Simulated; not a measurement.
**Question.** HfSi$_{2}$ in space group Cmcm (No. 63; Si on 4c, Hf on 4c, Si on 4c) is relaxed with plane-wave PAW PBE. What lattice parameters of the conventional cell result?

**Answer.** a = 3.684 Å, b = 14.584 Å, c = 3.659 Å.

**Question.** Give the free coordinates with the occupied sites.

**Answer.** In one choice of origin and axes:

```
atom  site  symmetry       x       y       z
----  ----  --------  ------  ------  ------
Si      4c       m2m  0.0000  0.4456  0.2500
Hf      4c       m2m  0.0000  0.1055  0.2500
Si      4c       m2m  0.0000  0.2502  0.7500
```

**Question.** Is it a metal or does it have a gap at this level?

**Answer.** No gap at this level.

The cell was relaxed with PBE under the symmetry of its start; of distortions, only those at the zone centre were tested. No spin polarisation was allowed. Scalar-relativistic: spin–orbit coupling is off unless named, which matters more the heavier the elements.

Potentials: the later of the program's two PAW sets.
